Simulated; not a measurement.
Values for one crystal, relaxed and computed with an electronic-structure code at the PBE level (PAW); other levels are named.

| Property | Value |
|---|---|
| Volume per atom | 13.37 Å³ |
| Band gap | 5.68 eV (indirect) |
| Electron effective mass | 0.50 mₑ (isotropic) |
| Valence-band maximum | at K |
| Formation energy from the elements (no fitted shifts) | -2.76 eV/atom |
| Smallest direct gap on the standard path | 5.98 eV |
| Conduction-band minimum | at Γ |

Question: Pick the material that matches.
A) Ga2O3, corundum
B) SiO2, P3_221 (Si on 3a, O on 6c)
C) ZrO2, Pca2_1 (Zr on 4a, O on 4a, O on 4a)
D) BaTiO3, cubic perovskite

Answer: B, SiO2, P3_221 (Si on 3a, O on 6c)

The PBE relaxation kept the symmetry of its start. The references are the lowest solids computed at this level, not always the standard phases (solids in place of the gases).

Potentials: the earlier of the program's two PAW sets.
